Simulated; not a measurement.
HfO2:
Space group P4₂/mnm (No. 136); a = b = 4.789 Å, c = 3.186 Å, α = β = γ = 90.00°

| atom | site | symmetry | x | y | z |
|---|---|---|---|---|---|
| Hf | 2a | m.mm | 0.0000 | 0.0000 | 0.0000 |
| O | 4f | m.2m | 0.3049 | 0.3049 | 0.0000 |

Relaxed at zero pressure with LDA in a plane-wave PAW code.

The volume is lowered by 3 % and shape and atoms relax at that volume. What pressure results, and how do the axes share the change?

7.6 GPa; a -1.2 %, b -1.2 %, c -0.6 %; the energy rises by 8 meV/atom.

The gap sampled on the k-mesh is 3.88 eV before. And after?

3.98 eV.

Give the new structure.


Space group P4₂/mnm (No. 136); a = 4.7317 Å, b = 4.7317 Å, c = 3.1654 Å, α = 90.00°, β = 90.00°, γ = 90.00°

```json
[
 {"atom": "Hf", "site": "2a", "symmetry": "m.mm", "x": "0.0000", "y": "0.0000", "z": "0.0000"},
 {"atom": "O", "site": "4f", "symmetry": "m.2m", "x": "0.3046", "y": "0.3046", "z": "0.0000"}
]
```

The phase is kept; no other phase was compared at this pressure.

Space group P4_2/mnm (rutile). The workflow started from a Materials Project entry (that database holds measured and hypothetical structures alike); the Crystallography Open Database copy checked does not list it. It is not the phase usual at ambient conditions (monoclinic, space group No. 14). Symmetry was held in the LDA relaxation; of distortions, only those at the zone centre were tested. The run is not spin-polarised. Scalar-relativistic: spin–orbit coupling is off unless named, which matters more the heavier the elements.

Potentials: the later of the program's two PAW sets.
